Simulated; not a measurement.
Ta$_{2}$CF$_{2}$:
```xyz
5
Lattice="3.2070 0.0000 0.0000 -1.6035 2.7773 0.0000 0.0000 0.0000 36.0000" Properties=species:S:1:pos:R:3 pbc="T T F"
F      0.0000     1.8516    15.5114
Ta     1.6035     0.9258    16.9121
C      0.0000     0.0000    18.0000
Ta     0.0000     1.8516    19.0879
F      1.6035     0.9258    20.4886
```
Free-standing layer in the xy plane with vacuum along z and no interaction between images.

Relaxed with PBE. Special points in fractions of this cell's reciprocal vectors: Γ (0.000, 0.000, 0.000); M (0.500, 0.000, 0.000); K (0.333, 0.333, 0.000).

List the band energies nearest the Fermi level at these points for plane-wave PAW PBE with spin–orbit coupling.

In eV from the Fermi level; about four levels below and three above (degenerate sets whole), none deeper than 8.9 eV; points with the same levels are listed once.

```csv
k,below,above
Γ,-1.68 -1.68 -0.43 -0.43,0.58 0.58 1.41 1.41
M,-4.76 -4.76 -3.91 -3.91,1.40 1.40 1.66 1.66
K,-0.74 -0.74 -0.54 -0.54,2.02 2.02 2.17 2.17
```

Space group P-3m1 (M2XT2 MXene (fcc sites)-type). The layer was typed in or built on a layer type; whether it exists free-standing was not checked. Symmetry was held in the PBE relaxation; its stability against distortions is not shown here. The run is not spin-polarised.

Potentials: the later of the program's two PAW sets.
